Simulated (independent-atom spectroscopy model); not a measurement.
# CeSi₂Ni₂: X-ray fluorescence

Material: CeSi₂Ni₂, density 6.726 g/cm³ (from a cell in the Crystallography Open Database). Calculated with the Sherman equation for a thick sample under monochromatic light: primary fluorescence only, ideal detector. Only a fixed set of main lines is modelled (Kα, Kβ; from Sc Lℓ, Lη, Lα, Lβ1-4,6,15, Lγ1-3; from Gd Mα and Mβ, which are rough), and Siegbahn partners within 80 eV are merged at their weighted mean. Lines under 1 keV or 0.3 % are left out.

Conditions: 20.216 keV photons, incidence 30°, take-off 60° from the surface.

| energy (keV) | assignment | relative intensity | depth (μm) |
| --- | --- | --- | --- |
| 4.289 | Ce Lℓ | 0.39 | 3.3 |
| 4.838 | Ce Lα1,2 | 13.1 | 4.3 |
| 5.263 | Ce Lβ1 | 9.3 | 5.1 |
| 5.276 | Ce Lβ4 | 2.2 | 5.2 |
| 5.363 | Ce Lβ3 | 3.4 | 5.4 |
| 5.613 | Ce Lβ2,15 | 2.9 | 5.9 |
| 6.054 | Ce Lγ1 | 1.2 | 4.0 |
| 6.335 | Ce Lγ2,3 | 0.88 | 3.6 |
| 7.472 | Ni Kα1,2 | 100.0 | 4.6 |
| 8.265 | Ni Kβ1,3 | 16.8 | 5.7 |

The depth is the 1/e sampling depth of each line in this geometry.

Task: How do the shares of the listed intensity compare with the atomic fractions?

Result: Ni: 77.7 % of the intensity, 40.0 % of the atoms; Ce: 22.3 % of the intensity, 20.0 % of the atoms. Excitation, fluorescence yield and absorption in the matrix differ from line to line. No peak is listed for Si (not excited, outside the range or under the cut).
